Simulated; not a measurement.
CdIn2O4 (spinel, Fd-3m) at seven volumes, LDA in a plane-wave PAW code, atoms relaxed at each in a fixed cubic cell. One row is withheld.

| V (Å³/atom) | P (GPa) | gap on the k-mesh (eV) |
|---|---|---|
| 12.216 | 18.27 | 1.46 |
| 12.618 | 11.11 | 1.33 |
| 13.021 | ? | ? |
| 13.424 | 0.00 | 1.08 |
| 13.827 | -4.28 | 0.96 |
| 14.229 | -7.86 | 0.84 |
| 14.632 | -10.87 | 0.73 |

Problem. Fit the shown pressures and predict the withheld one.

Solution. Third-order Birch–Murnaghan: P = (3/2)B₀(x^(7/2) − x^(5/2))[1 + (3/4)(B′ − 4)(x − 1)] with x = (V₀/V)^(2/3). Least squares on the six rows gives V₀ = 13.424 Å³/atom, B₀ = 154.8 GPa, B′ = 4.76. At V = 13.021, x = 1.0205 and P = 5.07 GPa. The run itself gave 5.07 GPa.

Problem. Do the same for the gap.

Solution. A parabola in y = ln(V/V₀) gives E_g = 1.08 + (-4.1)y + (0)y² eV; at y = -0.0305 that is 1.20 eV. The run gave 1.20 eV.

The LDA relaxation kept the symmetry of its start. Spin–orbit coupling is left out wherever it is not named.

Potentials: the later of the program's two PAW sets.
